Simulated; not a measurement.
NbC$_{2}$:
```xyz
3
Lattice="-1.5786 1.5786 2.9304 1.5786 -1.5786 2.9304 1.5786 1.5786 -2.9304" Properties=species:S:1:pos:R:3 pbc="T T T"
Nb     0.0000     0.0000     0.0000
C      0.0000     0.0000     3.6140
C      0.0000     0.0000     2.2468
```

Relaxed with PBEsol. Special points in fractions of this cell's reciprocal vectors: Γ (0.000, 0.000, 0.000); X (0.000, 0.000, 0.500); P (0.250, 0.250, 0.250); N (0.000, 0.500, 0.000); M (0.500, 0.500, -0.500); S (0.323, 0.677, -0.323); S0 (-0.323, 0.323, 0.323); R (-0.145, 0.145, 0.500); G (0.500, 0.500, -0.145).

Question: List the band energies nearest the Fermi level at these points for PBEsol with spin–orbit coupling (plane waves, PAW).

Answer: In eV from the Fermi level; about four levels below and three above (degenerate sets whole), none deeper than 8.9 eV; points with the same levels are listed once.

```csv
k,below,above
Γ,-2.91 -2.91 -2.91 -2.91 -2.85 -2.85,0.52 0.52 2.17 2.17
X,-4.14 -4.14 -0.84 -0.84,2.87 2.87 3.05 3.05
P,-2.50 -2.50 -2.47 -2.47,2.97 2.97 3.09 3.09
N,-6.47 -6.47 -4.47 -4.47,0.58 0.58 0.97 0.97
M,-3.80 -3.80 -2.92 -2.92,0.90 0.90 1.02 1.02
S,-6.16 -6.16 -4.37 -4.37,0.52 0.52 1.15 1.15
R,-3.09 -3.09 -0.52 -0.52,2.21 2.21 3.65 3.65
```

Space group I4/mmm (MoSi2 or CaC2 type). The start of the workflow was typed in or built on a structure type; neither database checked (COD, Materials Project) lists it. Whether it is the stable phase at ambient conditions was not checked. The PBEsol relaxation kept the symmetry of its start; of distortions, only those at the zone centre were tested. No spin polarisation was allowed. The volume moved by -30 % from the start of the relaxation. Its formation energy is positive at this level, so the cell may be metastable or incomplete.

Potentials: the earlier of the program's two PAW sets. The files were generated under PBE; for other functionals the program regenerates the frozen cores, and for LDA and PBEsol the local potential too.
